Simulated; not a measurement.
CaC$_{2}$:
```
CELL_PARAMETERS angstrom
      3.58182     1.91990     0.00000
     -3.58182     1.91990     0.00000
     -2.16384     0.00000     7.12883
ATOMIC_POSITIONS crystal
  Ca 0.79564 0.20436 0.75288
  Ca 0.20436 0.79564 0.24712
  C  0.07918 0.92082 0.56465
  C  0.92082 0.07918 0.43535
  C  0.45306 0.54694 0.05950
  C  0.54694 0.45306 0.94050
```

Relaxed with PBE. Special points in fractions of this cell's reciprocal vectors: Γ (0.000, 0.000, 0.000); C (0.328, 0.328, 0.000); C2 (-0.328, 0.672, 0.000); Y2 (-0.500, 0.500, 0.000); M2 (-0.500, 0.500, 0.500); D (-0.307, 0.693, 0.500); D2 (0.307, 0.307, 0.500); A (0.000, 0.000, 0.500); L2 (0.000, 0.500, 0.500); V2 (0.000, 0.500, 0.000).

Q: List the band energies nearest the valence-band maximum at these points for the unnamed program at the PBE level (PAW).

A: In eV from the valence-band maximum; about four levels below and three above (degenerate sets whole), none deeper than 8.9 eV; points with the same levels are listed once.

```json
[
 {"k": "Γ", "below": "-0.80 -0.74 -0.44 -0.26", "above": "3.15 4.00 4.86"},
 {"k": "C", "below": "-1.60 -1.46 -0.44 -0.07", "above": "4.33 4.41 5.32"},
 {"k": "Y2", "below": "-1.12 -0.80 -0.58 -0.15", "above": "4.11 5.29 5.45"},
 {"k": "M2", "below": "-1.09 -0.84 -0.16 -0.07", "above": "4.57 5.03 5.44"},
 {"k": "D", "below": "-1.48 -1.29 -0.33 -0.27", "above": "3.67 4.55 5.04"},
 {"k": "A", "below": "-0.81 -0.55 -0.25 -0.21", "above": "3.65 3.96 4.76"},
 {"k": "L2", "below": "-1.11 -0.92 -0.60 -0.47", "above": "2.29 4.35 5.69"},
 {"k": "V2", "below": "-1.14 -1.07 -0.46 -0.26", "above": "3.23 3.72 4.89"}
]
```

Space group C2/m. The workflow started from a Materials Project entry (that database holds measured and hypothetical structures alike); the Crystallography Open Database copy checked does not list it. COD files the formula under space group No. 2, so this cell is another polymorph or a model. Whether it is the stable phase at ambient conditions was not checked. Symmetry was held in the PBE relaxation; whether a distortion lowers the energy is not shown.

Potentials: the later of the program's two PAW sets.
